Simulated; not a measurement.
Task: Name crystals whose computed values (DFT-r²SCAN with PAW potentials) fall in these windows: gap (eV) 1.9 to 2.4; electron conductivity mass (mₑ) 0.43 to 0.60.

Result: 

| crystal | gap (eV) | electron conductivity mass (mₑ) |
|---|---|---|
| RbGdSe2, R-3m (Se on 6c, Gd on 3b, Rb on 3a) | 2.05 | 0.52 |
| CaC2, C2/c (Ca on 4e, C on 8f) | 2.31 | 0.48 |
| RbGdS2, R-3m (Gd on 3b, S on 6c, Rb on 3a) | 2.39 | 0.54 |
| CsGdS2, R-3m (Cs on 3a, Gd on 3b, S on 6c) | 2.25 | 0.49 |
| Cs2HgSe2, Pbam (Hg on 2a, Cs on 4h, Se on 4g) | 2.27 | 0.47 |
Others may fit too.

The 4f shell is in the valence, and the state reached may lie above the lowest one. Spin orders computed, not proven ground states: RbGdSe2, R-3m (Se on 6c, Gd on 3b, Rb on 3a) ferromagnetic; RbGdS2, R-3m (Gd on 3b, S on 6c, Rb on 3a) ferromagnetic; CsGdS2, R-3m (Cs on 3a, Gd on 3b, S on 6c) ferromagnetic. Standing as an ambient phase not checked: RbGdSe2, R-3m (Se on 6c, Gd on 3b, Rb on 3a); CaC2, C2/c (Ca on 4e, C on 8f); RbGdS2, R-3m (Gd on 3b, S on 6c, Rb on 3a); CsGdS2, R-3m (Cs on 3a, Gd on 3b, S on 6c); Cs2HgSe2, Pbam (Hg on 2a, Cs on 4h, Se on 4g). All cells were relaxed under the symmetry of their starts (and spin orders); stability against distortions was not tested throughout. No Hubbard U is applied. Scalar-relativistic: spin–orbit coupling is off unless named, which matters more the heavier the elements.

Potentials: the later of the program's two PAW sets.
